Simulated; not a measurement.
NbIr3 (Cu3Au type, Pm-3m), a = b = c = 3.9213 Å, α = β = γ = 90.00°.

Relaxed with PBE.

Which orbitals make up the states near the Fermi level in PBE in a plane-wave PAW code?

Within 0.5 eV of the Fermi level: Ir 5d 77 %, Nb 4d 14 %. Projections are on Löwdin-orthogonalised atomic valence shells; empty p or d shells of many metals are not among them.

Tabulate the density of states.

States/eV per cell of 4 atoms, in 0.25 eV bins, energy from the Fermi level.

| E (eV) | total | Ir 5d | Nb 4d | Ir 6s |
|---|---|---|---|---|
| -7.85 | 0.49 | 0.04 | 0.01 | 0.31 |
| -7.60 | 0.59 | 0.06 | 0.02 | 0.38 |
| -7.35 | 0.78 | 0.12 | 0.03 | 0.49 |
| -7.10 | 1.46 | 0.43 | 0.15 | 0.74 |
| -6.85 | 2.12 | 0.83 | 0.33 | 0.85 |
| -6.60 | 1.94 | 0.96 | 0.37 | 0.53 |
| -6.35 | 2.79 | 1.50 | 0.53 | 0.57 |
| -6.10 | 4.87 | 2.84 | 0.84 | 0.82 |
| -5.85 | 5.47 | 3.61 | 0.89 | 0.68 |
| -5.60 | 5.21 | 3.85 | 0.68 | 0.42 |
| -5.35 | 5.11 | 4.06 | 0.60 | 0.22 |
| -5.10 | 4.81 | 3.90 | 0.58 | 0.14 |
| -4.85 | 3.48 | 2.92 | 0.36 | 0.06 |
| -4.60 | 3.80 | 3.17 | 0.40 | 0.07 |
| -4.35 | 4.67 | 3.78 | 0.63 | 0.11 |
| -4.10 | 4.68 | 3.84 | 0.59 | 0.12 |
| -3.85 | 4.78 | 3.94 | 0.53 | 0.15 |
| -3.60 | 5.45 | 4.46 | 0.55 | 0.25 |
| -3.35 | 5.00 | 4.05 | 0.47 | 0.28 |
| -3.10 | 4.36 | 3.44 | 0.41 | 0.29 |
| -2.85 | 6.06 | 4.61 | 0.96 | 0.25 |
| -2.60 | 7.99 | 6.32 | 1.15 | 0.26 |
| -2.35 | 6.09 | 4.74 | 0.91 | 0.22 |
| -2.10 | 4.24 | 3.23 | 0.67 | 0.15 |
| -1.85 | 5.15 | 3.88 | 0.85 | 0.13 |
| -1.60 | 4.69 | 3.74 | 0.58 | 0.12 |
| -1.35 | 5.56 | 4.33 | 0.70 | 0.16 |
| -1.10 | 4.35 | 3.18 | 0.65 | 0.14 |
| -0.85 | 3.77 | 2.82 | 0.51 | 0.11 |
| -0.60 | 2.83 | 2.24 | 0.29 | 0.07 |
| -0.35 | 2.26 | 1.80 | 0.22 | 0.06 |
| -0.10 | 1.63 | 1.28 | 0.18 | 0.04 |
| 0.15 | 1.42 | 1.06 | 0.23 | 0.04 |
| 0.40 | 1.78 | 1.29 | 0.38 | 0.04 |
| 0.65 | 2.23 | 1.69 | 0.45 | 0.03 |
| 0.90 | 3.05 | 1.72 | 1.21 | 0.05 |
| 1.15 | 5.51 | 2.30 | 2.96 | 0.10 |
| 1.40 | 5.71 | 2.62 | 2.78 | 0.12 |
| 1.65 | 4.83 | 2.22 | 2.18 | 0.18 |
| 1.90 | 3.42 | 1.43 | 1.70 | 0.15 |
| 2.15 | 3.85 | 1.73 | 1.77 | 0.22 |
| 2.40 | 4.85 | 2.35 | 1.99 | 0.34 |
| 2.65 | 3.62 | 1.62 | 1.35 | 0.41 |
| 2.90 | 2.90 | 1.12 | 0.96 | 0.55 |

The workflow started from an entry of the Crystallography Open Database (COD). Its standing as an ambient phase is unchecked. The PBE relaxation kept the symmetry of its start; its stability against distortions is not shown here. The run is not spin-polarised. Scalar-relativistic: spin–orbit coupling is off unless named, which matters more the heavier the elements.

Potentials: the later of the program's two PAW sets.
